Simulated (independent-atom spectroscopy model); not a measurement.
# X-ray reflectivity of CeO₂ / VO₂ / Si

Calculated: specular X-ray reflectivity by Parratt recursion with Névot-Croce roughness and Henke factors; no beam divergence or background; θ is the grazing angle of incidence, not 2θ. Photon energy 10000 eV; layers from the top.

```
layer  density (g/cm³)  thickness (nm)  roughness of its top (nm)
 CeO₂             6.14            11.3                       0.59
  VO₂             4.41            6.36                       0.83
   Si             2.33       substrate                       0.65
```

(θ (°), log₁₀ R): (0.090, -0.03), (0.130, -0.05), (0.170, -0.07), (0.210, -0.12), (0.250, -0.25), (0.290, -0.62), (0.330, -1.22), (0.370, -1.44), (0.410, -1.73), (0.450, -2.30), (0.490, -2.35), (0.530, -2.14), (0.570, -2.21), (0.610, -2.58), (0.650, -3.23), (0.690, -3.21), (0.730, -2.98), (0.770, -3.06), (0.810, -3.36), (0.850, -3.62), (0.890, -3.55), (0.930, -3.53), (0.970, -3.76), (1.010, -4.22), (1.050, -4.32), (1.090, -4.03), (1.130, -3.98), (1.170, -4.17), (1.210, -4.60), (1.250, -4.87), (1.290, -4.67), (1.330, -4.62), (1.370, -4.81), (1.410, -5.14), (1.450, -5.22), (1.490, -5.08), (1.530, -5.11), (1.570, -5.35), (1.610, -5.76), (1.650, -5.81)

The reflectivity stays below one half from 0.29° on. Away from its ends the grid shows 6 minima deeper than 0.02 in log₁₀ R, and log₁₀ R is -5.8 at 1.65°.
